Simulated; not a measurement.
The relaxed structure here is a generated cell of Ti3Al: the first start was made by placing the elements on the sites of a structure type, and the end was not matched to a known phase here, so it may be hypothetical. Known forms of Ti3Al include space group No. 194.

One stationary structure of Ti$_{3}$Al. Space group P6₃22 (No. 182). All values below come from PBEsol (plane waves to 420 eV, PAW, scalar-relativistic).

```xyz
8
Lattice="7.5297 0.0000 0.0000 -3.7648 6.5209 0.0000 0.0000 0.0000 2.8513" Properties=species:S:1:pos:R:3 pbc="T T T"
Ti     2.2995     0.0000     0.0000
Ti     1.1497     1.9914     1.4256
Ti    -1.1497     1.9914     0.0000
Ti     5.2302     0.0000     1.4256
Ti     2.6151     4.5295     0.0000
Ti    -2.6151     4.5295     1.4256
Al     0.0000     4.3473     0.7128
Al     3.7648     2.1736     2.1384
```

* **Volume per atom**: 17.50 Å³
* **Band gap**: zero (metallic)
* **Density of states at the Fermi level**: about 1.7 states/eV/atom (0.05 eV Fermi–Dirac broadening, 7×7×16 k-mesh)
* **Shortest distances**: Ti–Ti 2.71 Å; Al–Ti 2.72 Å; Al–Al 2.85 Å
* **k-mesh**: 7×7×16

Band energies at high-symmetry points (eV from the Fermi level; labels of this space group; no spin-orbit coupling), from −5 eV up to 0.9 eV:

| point | energies |
|---|---|
| Γ | -3.46 -3.46 -3.12 -3.12 -2.71 -1.69 -1.38 -1.38 -0.94 -0.94 -0.46 0.74 0.74 |
| M | -4.36 -4.16 -2.71 -2.15 -1.88 -1.86 -1.71 -1.56 -0.55 -0.47 -0.13 -0.10 0.03 |
| K | -4.84 -3.28 -3.28 -2.15 -1.84 -1.78 -1.78 -1.38 -0.45 -0.41 -0.41 -0.02 -0.02 |
| A | -3.58 -3.58 -2.64 -2.64 -2.10 -2.10 -1.54 -1.54 -1.42 -1.42 -1.11 -1.11 -0.86 -0.86 0.14 0.14 0.47 0.47 0.57 0.57 |
| L | -3.64 -3.64 -3.16 -3.16 -1.78 -1.78 -1.23 -1.23 -1.10 -1.10 -0.80 -0.80 -0.46 -0.46 -0.18 -0.18 0.27 0.27 0.77 0.77 |
| H | -3.64 -3.64 -3.21 -3.21 -1.70 -1.70 -1.28 -1.28 -0.93 -0.93 -0.89 -0.89 -0.41 -0.41 -0.12 -0.12 0.00 0.00 |

No spin polarisation in the result.

The run could not lower the symmetry of its start; a shaken copy of this end point relaxes with PBEsol to P-62m (No. 189), 0.30 eV/atom lower.
